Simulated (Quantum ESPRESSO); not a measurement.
```
CELL_PARAMETERS angstrom
      2.46394     1.42255     4.35256
     -2.46394     1.42255     4.35256
      0.00000    -2.84511     4.35256
ATOMIC_POSITIONS crystal
  Te 0.50000 0.50000 0.50000
  Te 0.00000 0.00000 0.00000
  O  0.38656 0.11345 0.75000
  O  0.61345 0.88655 0.25000
  O  0.75000 0.38656 0.11345
  O  0.25000 0.61345 0.88655
  O  0.11345 0.75000 0.38655
  O  0.88655 0.25000 0.61344
```
The geometry is a computed Materials Project entry, not a measured one. It is TeO3 in R-3c; whether this form has been observed was not checked. Stability against distortions was not tested. Forces on the atoms reach 1.29 eV/Å at this level.

A lattice sum over point charges, one formal value an element (Te +6, O -2), with no Sternheimer factor, costs far less than a self-consistent run. Taken along the main axis of each site's self-consistent tensor, it gives:

```tsv
site	V along that axis, point charges (a.u.)
Te (atoms 1, 2)	0.010
O (atoms 3, 4, 5, 6, 7, 8)	0.363
```

Task: How do the values of PBE PAW (JTH datasets; density from pw.x of a modified build of Quantum ESPRESSO, gradients reconstructed from it by a script) compare?

Result: 
```tsv
site	Vzz, PAW (a.u.)	PAW over point charges
Te	-0.190	-18
O	1.766	4.9
```
Along that axis the sign differs on Te.  Cores are frozen. Against all-electron runs on small test molecules, this scheme's |Vzz| missed by −2 to +6 % on O. Te had no test against all-electron runs. Spin–orbit coupling is left out, a limit on Te.
